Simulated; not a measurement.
**How far is this Rb3Mg from the hull?**

The calculation used DFT PBE, scalar-relativistic, plane waves, PAW. All cells share a 420 eV cutoff and Γ-centred k meshes spaced at most about 0.3 Å⁻¹ (about 0.25 or finer for metals, 2π included). No spin polarisation.

The zero of energy is the elements' standard structures at the same level; no fitted shifts are applied.

All energies are static (0 K, no zero-point motion).

The competitors are the elements and 4 reference phases of this chemical system (from databases or known types: Rb2Mg, Rb3Mg, RbMg, RbMg2), relaxed at the same level; other known phases may be missing.

The candidate was reached from: Fe3N type (P6_322).

Space group P6_322 (No. 182). a = 9.129 Å, b = 9.129 Å, c = 8.772 Å, α = 90.00°, β = 90.00°, γ = 120.00°
| atom | site | symmetry | x | y | z |
| --- | --- | --- | --- | --- | --- |
| Rb | 6g | .2. | 0.0000 | 0.6864 | 0.0000 |
| Mg | 2c | 3.2 | 0.3333 | 0.6667 | 0.2500 |

Q: Is it stable, and against what?

A: Not stable. Its formation energy is 0.214 eV/atom. The lowest competing mixture at this composition is this:

```
phase  space group   source  share of atoms  ΔE_f (eV/atom)
   Rb            -  element          0.7500         -0.0019
   Mg            -  element          0.2500         -0.0019
```

The lowest database cells of Rb (-0.0019) and Mg (-0.0019) lie slightly below the reference, hence the non-zero entries.

The mixture lies at -0.002 eV/atom, and the candidate lies 0.22 eV/atom above it. The candidate matches no cell in the subsets of the Crystallography Open Database and the Materials Project at hand. The margin is far too high for a likely synthesis.
